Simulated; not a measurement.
Values for one crystal, relaxed and computed with DFT-PBEsol with PAW potentials; other levels are named.

- Volume per atom: 18.24 Å³
- Band gap: 1.48 eV (direct)
- Dynamical stability on the path: stable (no imaginary branch)
- Electron effective mass with spin–orbit coupling: 0.36, 0.36, 2.1 mₑ (principal values)
- HSE06 gap on the PBEsol cell: 2.71 eV
- Static dielectric constant ε0 (ions relaxed, cell fixed): 14.2 (xx = yy), 12.9 (zz)
- Young's modulus: 84.2 GPa

Task: Pick the material that matches.
A) ZnS, zinc blende
B) BaCuSF, P4/nmm (Ba on 2c, Cu on 2b, S on 2c, F on 2a)
C) BaTiO3, cubic perovskite
D) BaTiO3, P4mm (Ba on 1b, Ti on 1a, O on 2c, O on 1a)

Result: B, BaCuSF, P4/nmm (Ba on 2c, Cu on 2b, S on 2c, F on 2a)

The first step of the workflow began from a Materials Project structure, measured or hypothetical; the Crystallography Open Database copy checked does not list it. Whether it is the stable phase at ambient conditions was not checked. The cell was relaxed with PBEsol under the symmetry of its start. The run is not spin-polarised. No Hubbard U is applied. Spin–orbit coupling is left out wherever it is not named.

Potentials: the earlier of the program's two PAW sets. The files were generated under PBE; for other functionals the program regenerates the frozen cores, and for LDA and PBEsol the local potential too.
